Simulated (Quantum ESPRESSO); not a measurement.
# Band energies of NbN

```xyz
2
Lattice="2.9721 0.0000 0.0000 -1.4860 2.5739 0.0000 0.0000 0.0000 2.8997" Properties=species:S:1:pos:R:3 pbc="T T T"
N      0.0000     1.7159     0.0000
Nb     1.4860     0.8580     1.4498
```

norm-conserving PBEsol (Quantum ESPRESSO, 84 Ry, no spin-orbit coupling); path ΓMKΓALHA,LM,KH; energies in eV from the Fermi level.

```csv
k (1/Å),point,band 5,band 6,band 7,band 8,band 9,band 10,band 11,band 12
0.00,Γ,-16.45,-4.11,-4.11,-3.71,-2.32,3.11,3.11,3.29
0.78,,-15.16,-6.52,-4.09,-3.03,-2.72,2.27,2.56,3.65
1.22,M,-14.61,-7.11,-4.63,-3.12,-2.65,2.35,3.42,4.19
1.69,,-14.40,-6.60,-4.60,-4.54,-0.82,1.08,1.96,2.71
1.93,K,-14.32,-6.34,-4.99,-4.61,0.10,0.82,1.34,2.12
2.47,,-14.93,-6.50,-4.23,-3.72,-1.81,1.27,1.80,4.03
3.33,Γ,-16.45,-4.11,-4.11,-3.71,-2.32,3.11,3.11,3.29
4.09,,-14.80,-6.97,-3.48,-3.48,-0.02,-0.02,1.16,3.47
4.42,A,-14.27,-7.77,-3.36,-3.36,-0.24,-0.24,2.27,2.93
4.93,,-14.55,-6.95,-4.18,-4.14,-1.23,1.02,2.75,3.55
5.64,L,-15.02,-6.49,-5.48,-5.17,0.12,3.79,4.17,4.85
6.34,H,-14.99,-7.54,-5.84,-3.18,-0.22,3.62,4.20,5.74
6.44,,-14.99,-7.50,-5.86,-3.21,-0.25,3.60,4.22,5.67
7.09,,-14.69,-6.58,-5.25,-3.76,-1.40,1.94,2.81,3.94
7.75,A,-14.27,-7.77,-3.36,-3.36,-0.24,-0.24,2.27,2.93
7.75,L,-15.02,-6.49,-5.48,-5.17,0.12,3.79,4.17,4.85
8.44,,-14.68,-7.17,-4.77,-3.60,-1.82,2.57,3.21,4.61
8.84,M,-14.61,-7.11,-4.63,-3.12,-2.65,2.35,3.42,4.19
8.84,K,-14.32,-6.34,-4.99,-4.61,0.10,0.82,1.34,2.12
9.13,,-14.43,-5.81,-5.56,-4.93,-0.40,1.66,2.28,2.71
9.92,H,-14.99,-7.54,-5.84,-3.18,-0.22,3.62,4.20,5.74
```

At this level the gap is closed or nearly so: along the path the highest valence and lowest conduction bands touch, or overlap by less than 0.6 eV, a zero-gap or semimetallic result; the valence top lies at 60 % of the way from Γ to A, the conduction bottom at A, 0.45 eV lower. Semilocal functionals close the gaps of some narrow-gap semiconductors, so this alone doesn't show that the compound has none.

Spin-orbit splittings are left out.

Geometry of the Materials Project entry, not relaxed at this level.
